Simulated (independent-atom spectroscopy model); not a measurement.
X-ray reflectivity of SrTiO₃ / Si

Model calculation of the specular X-ray reflectivity by Parratt recursion with Névot-Croce roughness and Henke factors; no beam divergence or background; θ is the grazing angle of incidence, not 2θ. Photon energy 17479.3 eV; layers from the top.

```csv
layer,density (g/cm³),thickness (nm),roughness of its top (nm)
SrTiO₃,4.9,4.09,0.98
Si,2.33,substrate,0.67
```

(θ (°), log₁₀ R): (0.100, -0.06), (0.150, -1.01), (0.200, -1.47), (0.250, -1.89), (0.300, -2.33), (0.350, -2.81), (0.400, -3.38), (0.450, -4.13), (0.500, -5.45), (0.550, -5.53), (0.600, -5.04), (0.650, -5.00), (0.700, -5.14), (0.750, -5.39), (0.800, -5.73), (0.850, -6.13), (0.900, -6.57), (0.950, -6.97), (1.000, -7.27), (1.050, -7.48), (1.100, -7.68), (1.150, -7.92), (1.200, -8.19), (1.250, -8.49), (1.300, -8.81)

The reflectivity stays below one half from 0.15° on. Away from its ends the grid shows 1 minimum deeper than 0.02 in log₁₀ R, and log₁₀ R is -8.8 at 1.3°.
